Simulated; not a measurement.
An input (plane waves, PAW) for AuCu3-type ThSi3 that has something wrong with it:

```yaml
crystal:
  lattice:
    - [4.2507215873, 0.0, 0.0]
    - [0.0, 4.2507215873, 0.0]
    - [0.0, 0.0, 4.2507215873]
  atoms:
    - { symbol: Th, position: [0.0, 0.0, 0.0] }
    - { symbol: Si, position: [0.0, 0.5, 0.5] }
    - { symbol: Si, position: [0.5, 0.5, 0.0] }
    - { symbol: Si, position: [0.5, 0.0, 0.5] }
basis:
  ecutwfc: "400 K"
  ecutrho_ratio: 4
kpoints:
  mp_grid: { grid: [8, 8, 8] }
hamiltonian:
  xc: pbe
scf:
  occupations: { method: gaussian, width: 0.05 }
  max_iter: 80
output:
  forces: true
  stress: true
```

Launched as:
```sh
dft run input.yaml --threads 2 --pin off --max-ram 3072MiB --backend cpu --events-out ev --progress --plain --runs-dir out
```

Question: What is wrong with it?

Answer: A cutoff in the wrong unit. Against the sound input: basis.ecutwfc: 420 → "400 K" (the cap on iterations is only a precaution).

What the program printed:

```
Error: inconsistent input (basis.ecutwfc, kpoints): the smallest per-k basis holds n_pw = 0 plane waves (k-point 1, counted from 0 among those solved) but the deck needs at least 13 band(s) per channel, and no run solves more bands than the smallest per-k basis has plane waves; raise basis.ecutwfc until the smallest per-k basis, which caps the automatic band count, holds at least 13 plane waves
```

The input was refused before any iteration. Run time: 0.07 s on 2 threads of Arm Neoverse N1 (shared host), peak memory 0.08 GiB. The run before the change (PBE, 420 eV, 8×8×8 mesh) gave:

| run | P (GPa) | gap on the mesh (eV) | cell moment (μB) | largest force component (eV/Å) |
| --- | --- | --- | --- | --- |
| sound | 0.0 | metal | – | 0.000 |

This is a trial structure made by placing the elements on a prototype's sites, so it needn't be the stable form.
